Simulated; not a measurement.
Consider the following.

MgS:
```cif
data_Mg2S2
_chemical_formula_sum 'Mg2 S2'
_space_group_name_H-M_alt 'P63mc'
_space_group_IT_number 186
_space_group_name_Hall 'P 6c -2c'
_cell_length_a 4.03100
_cell_length_b 4.03100
_cell_length_c 6.44903
_cell_angle_alpha 90.000
_cell_angle_beta 90.000
_cell_angle_gamma 120.000
loop_
_atom_site_label
_atom_site_type_symbol
_atom_site_symmetry_multiplicity
_atom_site_Wyckoff_symbol
_atom_site_fract_x
_atom_site_fract_y
_atom_site_fract_z
_atom_site_occupancy
Mg1 Mg 2 b 0.66667 0.33333 0.00315 1
S1 S 2 b 0.33333 0.66667 0.12205 1
```

This is the HSE06-relaxed structure.

**Question.** All from DFT-HSE06 with PAW potentials, unless another level is named. Estimate the band gap.

**Answer.** 4.53 eV (direct).

**Question.** And the valence-band maximum?

**Answer.** at Γ.

Space group P6_3mc (wurtzite). A made-up cell: these elements were put on the sites of a structure type; the Crystallography Open Database copy checked does not list it. COD files the formula under space group No. 225, so this cell is another polymorph or a model. Whether it is the stable phase at ambient conditions was not checked. The HSE06 relaxation kept the symmetry of its start; its stability against distortions is not shown here. The hybrid was solved on a coarse mesh, the path and, where they were found, the r²SCAN edge points; its band edges are the extreme levels among these.

Potentials: the later of the program's two PAW sets.
